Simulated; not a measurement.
In the unnamed program at the LDA level (PAW), TaS2 in the trigonal phase (R3m; Ta on 3a, S on 3a, S on 3a) relaxes to a = 3.270 Å, c = 17.737 Å. Ta has 6 nearest neighbours from 2.44 Å (trigonal prismatic); S on 3a has 3 nearest neighbours from 2.45 Å (trigonal pyramidal); S on 3a has 3 nearest neighbours from 2.44 Å (trigonal pyramidal). Its formation energy from the elements is -1.15 eV/atom, with no fitted shifts.

Electronic character: metallic (no gap).

An equation-of-state fit gives a bulk modulus of 40.7 GPa. The highest mode at Γ lies at 11.95 THz.

The workflow started from a Materials Project entry (that database holds measured and hypothetical structures alike); the Crystallography Open Database copy checked does not list it. COD files the formula under space group No. 42, 164, 166, 194. Its standing as an ambient phase is unchecked. The cell was relaxed with LDA under the symmetry of its start; its stability against distortions is not shown here. No spin polarisation was allowed. A crystal of weakly bound layers computed without a dispersion correction: the cell and the soft elastic constants depend strongly on that. With an odd number of electrons in the cell and no spin polarisation, the count alone makes it a metal. As this level gives no gap, phonon frequencies hold no LO–TO term and depend on the k-mesh and smearing (Fermi–Dirac, 0.1 eV here). The references are the lowest solids computed at this level, not always the standard phases. Spin–orbit coupling is left out wherever it is not named.

Potentials: the earlier of the program's two PAW sets. The files were generated under PBE; for other functionals the program regenerates the frozen cores, and for LDA and PBEsol the local potential too.
